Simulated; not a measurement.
In the unnamed program at the PBE level (PAW), SnO₂ in the orthorhombic phase (Pbcn; Sn on 4c, O on 8d) relaxes to a = 4.790 Å, b = 5.824 Å, c = 5.305 Å. O has 3 nearest neighbours from 2.06 Å (trigonal planar). Against the elements it lies at -1.58 eV/atom, with no fitted shifts.

The Kohn–Sham gap is 0.99 eV (smallest direct gap 1.01 eV). Gap from PBE with spin–orbit coupling: 0.99 eV. The electron mass is 0.16 mₑ (isotropic). The hole mass is 1.4, 1.9, 14 mₑ (principal values).

The bulk modulus is 166 GPa.

This is a known high-pressure phase of the composition, computed here at zero pressure and temperature. The cell was relaxed with PBE under the symmetry of its start; its stability against distortions is not shown here. The references are the lowest solids computed at this level, not always the standard phases (solids in place of the gases). Scalar-relativistic: spin–orbit coupling is off unless named, which matters more the heavier the elements.

Potentials: the earlier of the program's two PAW sets.
